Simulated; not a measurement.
Consider the following.

NiI2:
```xyz
6
Lattice="1.9698 1.1372 13.2909 -1.9698 1.1372 13.2909 0.0000 -2.2745 13.2909" Properties=species:S:1:pos:R:3 pbc="T T T"
Ni     0.0000     0.0000     0.0000
I      0.0000     0.0000    34.7582
I      0.0000     0.0000    25.0508
Ni     0.0000     0.0000    19.9363
I      0.0000     0.0000    14.8218
I      0.0000     0.0000     5.1145
```
The run is spin-polarised; directions of the spins, atom by atom: ↑ ↓ ↑ ↓ ↑ ↓.

This is the r²SCAN+D4-relaxed structure.

Task: All from DFT-r²SCAN+D4 with PAW potentials, unless another level is named. Estimate the band gap.

Result: 1.16 eV (indirect).

Task: What about the smallest direct gap on the standard path?

Result: 1.41 eV.

Task: And the formation energy from the elements (no fitted shifts)?

Result: -342 meV/atom.

Space group R-3m. The workflow started from a Materials Project entry (that database holds measured and hypothetical structures alike); the Crystallography Open Database files this formula in space group No. 166, but the cells were not matched. Whether it is the stable phase at ambient conditions was not checked. The cell was relaxed with r²SCAN+D4 under the symmetry of its start, as lowered by the spin order; whether a distortion lowers the energy is not shown. Magnetic state: antiferromagnetic, chosen from 4 collinear starts compared on coarse meshes (ties went to the first, and starts can fall back to one state), not a proven ground state. Other orbital occupations within this spin state were not tried. No Hubbard U is applied. The references are the lowest solids computed at this level, not always the standard phases. Scalar-relativistic: spin–orbit coupling is off unless named, which matters more the heavier the elements.

Potentials: the earlier of the program's two PAW sets. The files were generated under PBE; for other functionals the program regenerates the frozen cores, and for LDA and PBEsol the local potential too.
